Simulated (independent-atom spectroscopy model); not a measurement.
Monte Carlo simulation with 6000 electron tracks, free-atom Dirac elastic cross sections and the Joy-Luo stopping power; no straggling, secondaries or channelling. Densities come from database cells, mostly DFT-relaxed, and some compounds are hypothetical. Beam energy 7 keV, normal incidence.

Task: Order these materials by backscatter coefficient, smallest first.
A. CaGa₄ (5.322 g/cm³)
B. CuMoF₆ (4.457 g/cm³)
C. Na₃CuBPO₇ (3.118 g/cm³)
D. B₂Pb₂O₅ (7.063 g/cm³)

Result: C (0.15), B (0.25), A (0.31), D (0.38).

Timing: 4 timed runs behind this (inputs of 5 to 27 atoms) needed 0.72 to 2.3 s of wall time each, on one thread of Intel Xeon at 2.6 GHz (Ice Lake). The hosts were shared with other jobs.
